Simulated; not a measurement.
TaTe (Cmcm), relaxed with PBE (plane waves, PAW): a = 3.625 Å, b = 10.172 Å, c = 4.749 Å, α = 90.00°, β = 90.00°, γ = 90.00°.

| Item | Result |
|---|---|
| ΔH_f (eV/atom) | 0.11 |

### Question
The same phase is relaxed and computed with r²SCAN in the same code. What are the cell and these values now?

### Answer
a = 3.6297 Å, b = 10.1214 Å, c = 4.7341 Å, α = 90.00°, β = 90.00°, γ = 90.00°.

ΔH_f (eV/atom): 0.08

Typed or built starts, not in the databases checked: TaTe, Cmcm (Te on 4c, Ta on 4c). All cells were relaxed under the symmetry of their starts (and spin orders); stability against distortions was not tested throughout. Rows with no word on spin ran without spin polarisation. Spin–orbit coupling is left out wherever it is not named.

Potentials: the later of the program's two PAW sets.

The program is a plane-wave DFT code.

Formation energies count from the lowest solids of the elements computed at the same level, not from gases.
